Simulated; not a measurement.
# CmPt₂ in the AlB2-type structure

Level of theory: DFT, PBEsol, scalar-relativistic, collinear spin; plane waves to 420 eV with PAW datasets, 8×8×8 k-mesh, Gaussian smearing of 0.05 eV; PAW files: the program's generated set soft_2.

```
CELL_PARAMETERS angstrom
4.41351 0.00000 0.00000
-2.20675 3.82221 0.00000
0.00000 0.00000 3.66096
ATOMIC_POSITIONS crystal
Cm 0.00000 0.00000 0.00000
Pt 0.33333 0.66667 0.50000
Pt 0.66667 0.33333 0.50000
```

This is a trial structure; measured cells of the compound in the Crystallography Open Database are in space group Fd-3m.

Magnetic state: ferromagnetic, site spin moments Cm 6.71; Pt -0.12 μB.

The cell is relaxed to zero pressure at this level.

Path: Γ–M–K–Γ–A–L–H–A | L–M | H–K, with Γ = (0.000, 0.000, 0.000), M = (0.500, 0.000, 0.000), K = (0.333, 0.333, 0.000), A = (0.000, 0.000, 0.500), L = (0.500, 0.000, 0.500), H = (0.333, 0.333, 0.500) in reciprocal vectors of the calculation's cell.

Task: Is it a metal or an insulator, and if it has a gap, where are the band edges on this path?

Result: A metal: bands cross the Fermi level.

Levels between -4 and 4 eV from the Fermi level at the path's named points:
```tsv
point	spin	below E_F (eV)	above E_F (eV)
Γ	up	-3.90 -3.90 -3.51 -2.71 -2.68 -2.28 -2.28 -2.18 -2.18 -2.16 -2.16 -1.84	0.55 0.55 1.21
Γ	down	-3.98 -3.98 -3.97 -3.97 -3.70 -3.70 -2.83 -2.12 -2.12	0.94 1.10 1.14 1.14 1.14 1.19 1.19 1.34 1.34 2.04
M	up	-3.75 -3.46 -2.93 -2.87 -2.76 -2.69 -2.64 -2.58 -2.58 -2.26 -1.59 -1.02	0.23 1.91 2.44 3.02 3.96
M	down	-3.90 -3.50 -3.37 -2.56 -1.62 -1.51 -0.19	0.50 0.96 1.00 1.02 1.31 1.31 1.32 2.73 3.19 3.79
K	up	-3.96 -3.96 -3.43 -3.43 -3.08 -2.96 -2.96 -2.75 -2.71 -2.71 -2.38 -1.97 -1.09 -0.93 -0.93	0.15 1.91
K	down	-3.81 -3.81 -3.35 -3.35 -2.06 -1.46 -1.46 -1.15 -0.15	0.98 0.98 1.08 1.17 1.26 1.26 1.31 2.98
A	up	-3.75 -3.75 -3.50 -3.15 -2.83 -2.83 -2.83 -2.67 -2.66 -2.66 -1.75 -1.75 -1.53 -1.10	
A	down	-3.82 -3.82 -3.07 -1.98 -1.78 -1.78 -1.14	0.70 0.70 0.71 1.02 1.16 1.20 1.20
L	up	-3.20 -3.04 -2.93 -2.76 -2.73 -2.69 -2.57 -2.34 -1.97 -1.96 -1.88 -0.86 -0.42 -0.41 -0.39	0.20 1.87
L	down	-2.82 -1.92 -1.91 -1.84 -1.58 -0.91 -0.43	0.08 0.66 0.73 0.84 1.04 1.15 1.21 1.32 1.55 2.56
H	up	-3.40 -3.40 -2.93 -2.93 -2.91 -2.87 -2.69 -2.69 -2.66 -2.47 -2.47 -1.43 -1.43 -1.03	0.12 0.46 0.46 1.59
H	down	-3.32 -3.32 -2.52 -2.52 -1.68 -1.68 -1.51 -0.01	0.66 0.66 0.81 1.06 1.22 1.22 1.30 1.47 1.47 2.00
```

Without a U the 5f levels of Cm lie too near the Fermi level, so their share of the states there, and what hangs on it, is overstated. Spin–orbit coupling, which matters for such heavy elements, is left out. The run wasn't fully tested for a lower electronic state. Site moments are of spin, integrated over atomic spheres. Only parallel moments were tried, so the real magnetic order may be another.

Run time: the run behind this (3 atoms in its input, 2 SCF iterations) took 11 s of wall time on 4 threads (processor not recorded). The program was a development build.
